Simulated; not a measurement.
W2ZrC2O2:
```xyz
7
Lattice="3.0227 0.0000 0.0000 -1.5114 2.6177 0.0000 0.0000 0.0000 42.0000" Properties=species:S:1:pos:R:3 pbc="T T F"
O      1.5114     0.8726    17.0834
W      0.0000     1.7452    18.2788
C      1.5114     0.8726    19.5384
Zr     0.0000     0.0000    21.0000
C      0.0000     1.7452    22.4616
W      1.5114     0.8726    23.7212
O      0.0000     1.7452    24.9166
```
The layer is periodic in x and y and isolated along z.

Relaxed with PBE. Special points in fractions of this cell's reciprocal vectors: Γ (0.000, 0.000, 0.000); M (0.500, 0.000, 0.000); K (0.333, 0.333, 0.000).

Q: List the band energies nearest the Fermi level at these points for the unnamed program at the PBE with spin–orbit coupling level (PAW).

A: In eV from the Fermi level; about four levels below and three above (degenerate sets whole), none deeper than 8.9 eV; points with the same levels are listed once.

| k | below | above |
|---|---|---|
| Γ | -0.71 -0.71 -0.08 -0.08 | 0.14 0.14 0.78 0.78 |
| M | -2.19 -2.19 -1.08 -1.08 | 0.64 0.64 2.00 2.00 |
| K | -1.35 -1.35 -0.89 -0.89 | 0.77 0.77 0.78 0.78 |

Space group P-3m1 (ordered double-metal MXene-type). The layer was typed in or built on a layer type; whether it exists free-standing was not checked. Symmetry was held in the PBE relaxation; its stability against distortions is not shown here. The run is not spin-polarised. No Hubbard U is applied. With spin–orbit coupling the bands leave a gap of 0.18 eV on the 18 × 18 × 1 k-mesh. The Fermi level lies inside this gap, and its exact place there depends on the smearing.

Potentials: the later of the program's two PAW sets.
